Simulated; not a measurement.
B:
```xyz
5
Lattice="2.9165 0.0000 0.0000 0.0000 5.0552 0.0000 0.0000 0.0000 26.0000" Properties=species:S:1:pos:R:3 pbc="T T F"
B      0.0000     1.6578    13.0000
B      0.0000     3.3974    13.0000
B      1.4583     0.8204    13.0000
B      1.4583     2.5276    13.0000
B      1.4583     4.2348    13.0000
```
The layer is periodic in x and y and isolated along z.

Relaxed with r²SCAN+D4.

Q: Tabulate the total density of states from plane-wave PAW r²SCAN+D4.

A: States/eV per cell of 5 atoms, means over 0.25 eV bins, energy of the bin centre from the Fermi level.

```csv
E (eV),total
-7.85,0.52
-7.60,0.42
-7.35,0.47
-7.10,0.81
-6.85,1.03
-6.60,1.13
-6.35,1.39
-6.10,1.49
-5.85,1.12
-5.60,1.25
-5.35,1.21
-5.10,1.43
-4.85,1.66
-4.60,1.56
-4.35,1.77
-4.10,1.22
-3.85,0.90
-3.60,1.00
-3.35,1.17
-3.10,1.15
-2.85,1.33
-2.60,2.03
-2.35,1.58
-2.10,1.45
-1.85,1.39
-1.60,1.49
-1.35,1.48
-1.10,1.27
-0.85,1.11
-0.60,0.97
-0.35,0.93
-0.10,1.24
0.15,0.95
0.40,0.96
0.65,0.69
0.90,0.66
1.15,0.50
1.40,0.45
1.65,0.40
1.90,0.37
2.15,0.34
2.40,0.65
2.65,0.68
2.90,0.69
3.15,0.53
3.40,0.47
3.65,0.52
3.90,0.73
4.15,1.18
4.40,1.80
4.65,2.31
```

Space group Pmmm (β12 borophene-type). The layer was typed in or built on a layer type; whether it exists free-standing was not checked. It is flat by the symmetry kept. The cell was relaxed with r²SCAN+D4 under the symmetry of its start; its stability against distortions is not shown here.

Potentials: the later of the program's two PAW sets.
